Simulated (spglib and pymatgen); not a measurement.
**P2Ru: one structure**

```yaml
crystal:
  lattice:
    - [5.11012, 0.00000, 0.00000]
    - [0.00000, 5.90023, 0.00000]
    - [0.00000, 0.00000, 2.89752]
  atoms:
    - { symbol: P, position: [0.33768, 0.87381, 0.50000] }
    - { symbol: P, position: [0.66232, 0.12619, 0.50000] }
    - { symbol: P, position: [0.83768, 0.62619, 0.00000] }
    - { symbol: P, position: [0.16232, 0.37381, 0.00000] }
    - { symbol: Ru, position: [0.50000, 0.50000, 0.50000] }
    - { symbol: Ru, position: [0.00000, 0.00000, 0.00000] }
```

Task: Convert this structure to an XYZ file.

Result: 
```xyz
6
Lattice="5.1101 0.0000 0.0000 0.0000 5.9002 0.0000 0.0000 0.0000 2.8975" Properties=species:S:1:pos:R:3 pbc="T T T"
P      1.7256     5.1557     1.4488
P      3.3845     0.7446     1.4488
P      4.2806     3.6947     0.0000
P      0.8295     2.2056     0.0000
Ru     2.5551     2.9501     1.4488
Ru     0.0000     0.0000     0.0000
```

Structure: Materials Project mp-1413, relaxed with DFT. Worked out with spglib and pymatgen to 0.01 Å.
